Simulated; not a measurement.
Mg$_{2}$BeN$_{2}$:
```
Mg2BeN2
1.0
   -1.55585     1.55585     5.49073
    1.55585    -1.55585     5.49073
    1.55585     1.55585    -5.49073
Mg Be N
2 1 2
Direct
  0.66411   0.66411   0.00000
  0.33589   0.33589   0.00000
  0.00000   0.00000   0.00000
  0.86053   0.86053   0.00000
  0.13947   0.13947   0.00000
```

Relaxed with PBEsol. Special points in fractions of this cell's reciprocal vectors: Γ (0.000, 0.000, 0.000); X (0.000, 0.000, 0.500); P (0.250, 0.250, 0.250); N (0.000, 0.500, 0.000); M (0.500, 0.500, -0.500); S (0.270, 0.730, -0.270); S0 (-0.270, 0.270, 0.270); R (-0.040, 0.040, 0.500); G (0.500, 0.500, -0.040).

List the band energies nearest the valence-band maximum at these points for plane-wave PAW PBEsol.

In eV from the valence-band maximum; about four levels below and three above (degenerate sets whole), none deeper than 8.9 eV; points with the same levels are listed once.

```csv
k,below,above
Γ,-0.74 -0.74 -0.64 -0.64,0.94 6.40 7.72
X,-3.55 -3.55 -2.47 -2.46 -2.23,2.87 3.14 5.16
P,-2.71 -2.71 -2.47 -2.47,2.88 3.98 3.98
N,-2.80 -2.57 -0.68 -0.13,2.14 5.16 7.97
M,-1.22 -1.22 -0.01 -0.01,2.54 5.53 6.95
S,-2.94 -2.30 -0.72 -0.10,1.85 5.70 7.38
R,-3.58 -2.44 -2.42 -2.21,2.94 3.18 5.15
```

Space group I4/mmm. The start of the workflow was typed in or built on a structure type; neither database checked (COD, Materials Project) lists it. Whether it is the stable phase at ambient conditions was not checked. Symmetry was held in the PBEsol relaxation; its stability against distortions is not shown here.

Potentials: the earlier of the program's two PAW sets. The files were generated under PBE; for other functionals the program regenerates the frozen cores, and for LDA and PBEsol the local potential too.
